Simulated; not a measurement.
Task: Write an input for a single-point calculation of Pa2S with PBEsol (scalar-relativistic), a cutoff of 420 eV (density cutoff 4 times that), a Γ-centred 6×6×4 mesh and Gaussian smearing of 0.05 eV, with collinear spin, starting moments 2.00, 2.00, 0.00 μB on the atoms in order. Forces, stress and eigenvalues are wanted, and also Löwdin populations. The structure:
```
Pa S
1.0
     3.7130526728    0.0000000000    0.0000000000
    -1.8565263364    3.2155979403    0.0000000000
     0.0000000000    0.0000000000    5.9899245948
Pa S
2 1
Direct
  0.3333333333 0.6666666667 0.2520000000
  0.6666666667 0.3333333333 0.7480000000
  0.0000000000 0.0000000000 0.0000000000
```

Result: 
```yaml
crystal:
  lattice:
    - [3.7130526728, 0.0, 0.0]
    - [-1.8565263364, 3.2155979403, 0.0]
    - [0.0, 0.0, 5.9899245948]
  atoms:
    - { symbol: Pa, position: [0.3333333333, 0.6666666667, 0.252], spin: 2.0 }
    - { symbol: Pa, position: [0.6666666667, 0.3333333333, 0.748], spin: 2.0 }
    - { symbol: S, position: [0.0, 0.0, 0.0] }
basis:
  ecutwfc: 420
  ecutrho_ratio: 4
kpoints:
  mp_grid: { grid: [6, 6, 4] }
hamiltonian:
  xc: pbesol
scf:
  occupations: { method: gaussian, width: 0.05 }
output:
  forces: true
  stress: true
  eigenvalues: true
  populations: true
magnetization:
  spin_polarized: true
```

Run as written, it has 32 valence electrons, 1389 plane waves at Γ, 12 symmetry operations and 24 irreducible k-points; it took 16 SCF iterations in all. 

The start was a prototype's sites filled with these elements, not a measured cell.

Cost: a run of the PBEsol single point behind this (3 atoms in its input) took 6.8 s on 4 threads (processor not recorded). The program was a development build.
